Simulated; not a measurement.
Problem. Each is relaxed and computed with an electronic-structure code at the r²SCAN level (PAW). Which is the only one with a gap?
A. BRh, NiAs type
B. SbPd, NiAs type
C. GaSb, NiAs type
D. NaCl, NiAs type

Solution. D, NaCl, NiAs type. NaCl: gap 5.24 eV; GaSb: metal; BRh: metal; SbPd: metal. Typed or built starts, not in the databases checked: GaSb, NiAs type. Not the usual ambient phase: NaCl, NiAs type; GaSb, NiAs type. Standing as an ambient phase not checked: BRh, NiAs type; SbPd, NiAs type. All cells were relaxed under the symmetry of their starts (and spin orders); stability against distortions was not tested throughout. Rows with no word on spin ran without spin polarisation. Spin–orbit coupling is left out wherever it is not named.

Potentials: the later of the program's two PAW sets.
